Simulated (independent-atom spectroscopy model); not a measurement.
**X-ray fluorescence of Li₂MnO₃**

Material: Li₂MnO₃, density 3.924 g/cm³ (from a cell in the Crystallography Open Database). Calculated with the Sherman equation for a thick sample under monochromatic light: primary fluorescence only, ideal detector. Only a fixed set of main lines is modelled (Kα, Kβ; from Sc Lℓ, Lη, Lα, Lβ1-4,6,15, Lγ1-3; from Gd Mα and Mβ, which are rough), and Siegbahn partners within 80 eV are merged at their weighted mean. Lines under 1 keV or 0.3 % are left out.

Conditions: 15 keV photons, incidence 30°, take-off 60° from the surface.

| energy (keV) | assignment | relative intensity | depth (μm) |
| --- | --- | --- | --- |
| 5.895 | Mn Kα1,2 | 100.0 | 24 |
| 6.490 | Mn Kβ1,3 | 15.3 | 28 |

The depth is the 1/e sampling depth of each line in this geometry.

No peak is listed for Li, O: its lines are not excited, lie outside the range or fall under the cut.
